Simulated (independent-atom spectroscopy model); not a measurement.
# Neutron scattering length density of SnP₃

Material: SnP₃, density 4.254 g/cm³ (from a cell in the Crystallography Open Database). Calculated from tabulated bound coherent scattering lengths (real part) and cross sections, with absorption scaled as 1/v; nuclear scattering only.

Wavelength 1.798 Å.

* Scattering length density: 2.62 × 10⁻⁶ Å⁻²
* Critical q: 0.0115 Å⁻¹
* Absorption coefficient: 0.0138 cm⁻¹
* Incoherent coefficient: 0.000448 cm⁻¹
* N × coherent cross section (no crystal structure): 0.179 cm⁻¹
* 1/e length, absorption and incoherent: 701 mm
* X-ray scattering length density at Cu Kα (rₑNΣf₁, Henke): 32.7 × 10⁻⁶ Å⁻²
